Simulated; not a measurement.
**Trial inputs on K$_{3}$Ge**

The reference input for the program (plane-wave DFT with PAW):

```yaml
crystal:
  lattice:
    - [0.0, 4.311011, 4.311011]
    - [4.311011, 0.0, 4.311011]
    - [4.311011, 4.311011, 0.0]
  atoms:
    - { symbol: K, position: [0.25, 0.25, 0.25] }
    - { symbol: K, position: [0.75, 0.75, 0.75] }
    - { symbol: K, position: [0.5, 0.5, 0.5] }
    - { symbol: Ge, position: [0.0, 0.0, 0.0], spin: 1.0 }
basis:
  ecutwfc: 420
kpoints:
  mp_grid: { grid: [4, 4, 4] }
hamiltonian:
  xc: pbe
scf:
  occupations: { method: gaussian, width: 0.1 }
  lower_state_search: "off"
output:
  forces: true
  stress: true
  eigenvalues: true
  populations: true
magnetization:
  spin_polarized: true
```

Command:

```bash
dft run input.yaml --threads 1 --pin off --max-ram 1331MiB --backend cpu --events-out ev --progress --plain --runs-dir out
```

The run converges in 13 SCF iterations on 8 irreducible k-points: pressure 0.08 GPa, no gap, cell moment 1.03 μB.

These settings were drawn at random to show what each does; none of the numbers is a converged property of the crystal. Each trial's input is given as a difference from the reference's; energies are extrapolated to zero smearing where there is one, and pressure is positive in compression. Charged cells sit in a uniform background, and their pressures hang on that convention.

**Question.** Trial 1:

```diff
 crystal:
   atoms:
-    - { symbol: Ge, position: [0.0, 0.0, 0.0], spin: 1.0 }
+    - { symbol: Ge, position: [0.0, 0.0, 0.0] }
 kpoints:
-  mp_grid: { grid: [4, 4, 4] }
+  mp_grid: { grid: [1, 1, 5] }
 scf:
-  lower_state_search: "off"
 output:
-  populations: true
```

How does this run end?

**Answer.** The run converges in 14 SCF iterations on 3 irreducible k-points: energy 191 meV per atom above the reference, pressure 0.52 GPa, largest force 0.114 eV/Å, no gap, cell moment 1.40 μB. It warns that no starting moments were given; that the mesh lowers the symmetry.

**Question.** Trial 2:

```diff
 crystal:
   atoms:
-    - { symbol: Ge, position: [0.0, 0.0, 0.0], spin: 1.0 }
+    - { symbol: Ge, position: [0.0, 0.0, 0.0] }
 scf:
-  lower_state_search: "off"
 output:
-  populations: true
-magnetization:
-  spin_polarized: true
```

What happens?

**Answer.** The run converges in 9 SCF iterations on 8 irreducible k-points: energy 26.2 meV per atom above the reference, pressure 0.05 GPa, no gap.

**Question.** Trial 3:

```diff
 crystal:
   atoms:
-    - { symbol: Ge, position: [0.0, 0.0, 0.0], spin: 1.0 }
+    - { symbol: Ge, position: [0.0, 0.0, 0.0], spin: 0.69 }
 kpoints:
-  mp_grid: { grid: [4, 4, 4] }
+  mp_grid: { kspacing: 0.9 }
 hamiltonian:
-  xc: pbe
+  xc: lda
+  dispersion: d4
 scf:
-  occupations: { method: gaussian, width: 0.1 }
+  occupations: { method: methfessel_paxton, width: 0.015 }
+  mixing: { algorithm: broyden, ndim: 4, preconditioner: kerker_dos }
+  initial_density: { chi_scale: 0, normalization: atom }
+  max_iter: 99
```

How does this run end?

**Answer.** The run converges in 63 SCF iterations on 3 irreducible k-points: pressure -1.63 GPa, no gap, cell moment 1.25 μB. It warns that the dispersion damping is borrowed from another functional; that the state wasn't tested for a lower one.

**Question.** Trial 4:

```diff
 crystal:
   atoms:
-    - { symbol: Ge, position: [0.0, 0.0, 0.0], spin: 1.0 }
+    - { symbol: Ge, position: [0.0, 0.0, 0.0], spin: 0.69 }
 basis:
-  ecutwfc: 420
+  ecutwfc: "15 Ry"
 scf:
-  occupations: { method: gaussian, width: 0.1 }
+  occupations: { method: methfessel_paxton }
+  n_extra_bands: 0
+  max_iter: 40
```

What happens?

**Answer.** The program refuses the input:

```text
Error: inconsistent input (scf.n_extra_bands, scf.occupations.method): n_bands = 21 leaves no empty band above the 21 bands per channel that the deck's 41 electrons occupy, and the occupations search for the Fermi level (a smearing at a finite width, or tetrahedra): a level found among occupied bands alone can fill a metal as an insulator …
```

Next try, with these keys changed back:

```diff
 scf:
-  n_extra_bands: 0
```

The run converges in 12 SCF iterations on 8 irreducible k-points: energy 2.42 eV per atom above the reference, pressure 0.08 GPa (unreliable at so low a cutoff), no gap, cell moment 1.03 μB. It warns that the cutoff lies under the recommended one, 420 eV for these potentials; that the state wasn't tested for a lower one.

**Question.** Trial 5:

```diff
 crystal:
   atoms:
-    - { symbol: Ge, position: [0.0, 0.0, 0.0], spin: 1.0 }
+    - { symbol: Ge, position: [0.0, 0.0, 0.0], spin: 0.69 }
 basis:
-  ecutwfc: 420
+  ecutwfc: 150
```

How does this run end?

**Answer.** The run converges in 12 SCF iterations on 8 irreducible k-points: energy 15.55 eV per atom above the reference, pressure 0.93 GPa (unreliable at so low a cutoff), no gap, cell moment 1.03 μB. It warns that the cutoff lies under the recommended one, 420 eV for these potentials.

**Question.** Trial 6:

```diff
 crystal:
   atoms:
-    - { symbol: Ge, position: [0.0, 0.0, 0.0], spin: 1.0 }
+    - { symbol: Ge, position: [0.0, 0.0, 0.0], spin: 0.69 }
 basis:
-  ecutwfc: 420
+  ecutwfc: 60
 kpoints:
-  mp_grid: { grid: [4, 4, 4] }
+  mp_grid: { grid: [1, 1, 1], shift: [0, 0, 0.5] }
 hamiltonian:
-  xc: pbe
+  xc: lda
 scf:
-  occupations: { method: gaussian, width: 0.1 }
+  occupations: { method: methfessel_paxton, width: 0.013 }
+  max_iter: 51
```

What does the program give?

**Answer.** It warns that the cutoff lies under the recommended one, 420 eV for these potentials. The run stops unconverged after 51 SCF iterations:

```text
Error: did not converge after 51 iterations: dr2 = 6.23e-3 (threshold 1.00e-7), under the density mixer `msr1`, which `scf.mixing.algorithm: auto` chose by the deck's other keys (type `scf.mixing.algorithm: msr1` to keep it); raise `scf.max_iter`, which need not help a stalled SCF …
```

Next try, with these keys changed back:

```diff
 basis:
-  ecutwfc: 60
+  ecutwfc: 420
```

The run converges in 15 SCF iterations on 1 irreducible k-point: pressure -2.45 GPa, largest force 0.241 eV/Å, cell moment 1.00 μB. It warns that the state wasn't tested for a lower one.

**Question.** Trial 7:

```diff
 crystal:
   atoms:
-    - { symbol: Ge, position: [0.0, 0.0, 0.0], spin: 1.0 }
+    - { symbol: Ge, position: [0.0, 0.0, 0.0], spin: 0.69 }
 kpoints:
-  mp_grid: { grid: [4, 4, 4] }
+  mp_grid: { grid: [1, 1, 1] }
 scf:
-  occupations: { method: gaussian, width: 0.1 }
+  occupations: { method: methfessel_paxton, width: "0.01 Ry" }
```

What does the program give?

**Answer.** The run converges in 11 SCF iterations on 1 irreducible k-point: energy 385 meV per atom above the reference, pressure 4.59 GPa, gap on the sampled k-points 0.88 eV (the reference is a metal, so it comes from the sampling or the changed settings), cell moment 3.00 μB. It warns that the state wasn't tested for a lower one.

**Question.** Trial 8:

```diff
 crystal:
   atoms:
-    - { symbol: K, position: [0.25, 0.25, 0.25] }
+    - { symbol: K, position: [0.25, 0.25, 0.25], spin: 1.0 }
-    - { symbol: Ge, position: [0.0, 0.0, 0.0], spin: 1.0 }
+    - { symbol: Ge, position: [0.0, 0.0, 0.0] }
 basis:
-  ecutwfc: 420
+  ecutwfc: 300
 kpoints:
-  mp_grid: { grid: [4, 4, 4] }
+  mp_grid: { grid: [2, 2, 2] }
 hamiltonian:
-  xc: pbe
+  xc: rpbe
+  dispersion: none
 scf:
-  lower_state_search: "off"
+  lower_state_search: standard
+  convergence: { dr2_threshold: "1e-7 eV" }
 output:
-  forces: true
+  forces: false
```

How does this run end?

**Answer.** The run converges in 13 SCF iterations on 3 irreducible k-points: pressure 1.19 GPa, no gap, cell moment 1.25 μB. It warns that the cutoff lies under the recommended one, 420 eV for these potentials; that the SCF threshold is loose for the stress.

**Question.** Trial 9:

```diff
 crystal:
   atoms:
-    - { symbol: Ge, position: [0.0, 0.0, 0.0], spin: 1.0 }
+    - { symbol: Ge, position: [0.0, 0.0, 0.0] }
 hamiltonian:
-  xc: pbe
+  xc: pw92
 scf:
-  lower_state_search: "off"
 output:
-  populations: true
-magnetization:
-  spin_polarized: true
```

How does this run end?

**Answer.** The run converges in 8 SCF iterations on 8 irreducible k-points: pressure -1.37 GPa, no gap.

**Question.** Trial 10:

```diff
 crystal:
   atoms:
-    - { symbol: Ge, position: [0.0, 0.0, 0.0], spin: 1.0 }
+    - { symbol: Ge, position: [0.0, 0.0, 0.0] }
+total_charge: -0.5
 kpoints:
-  mp_grid: { grid: [4, 4, 4] }
+  mp_grid: { grid: [1, 1, 1] }
 scf:
-  lower_state_search: "off"
 output:
-  stress: true
+  stress: false
-  populations: true
 magnetization:
+  initial_magnetization: 2.0
+  spin_locking: { lock_magnetization: hard }
```

How does this run end?

**Answer.** The run converges in 8 SCF iterations on 1 irreducible k-point: no gap, cell moment 2.00 μB.

Time and hardware: 12 of the runs behind this (inputs of 4 atoms; 1 unconverged or failed) lasted 3.8 to 25 s of wall time each (median 8 s), on one thread (processor not recorded). For example: LDA single point (2 runs), 6.1 to 7.1 s each; PBE single point (7 runs), 4.7 to 19 s each; RPBE single point, 9.6 s; LDA+D4 single point, 25 s. This isn't a like-for-like benchmark. The program was a development build.
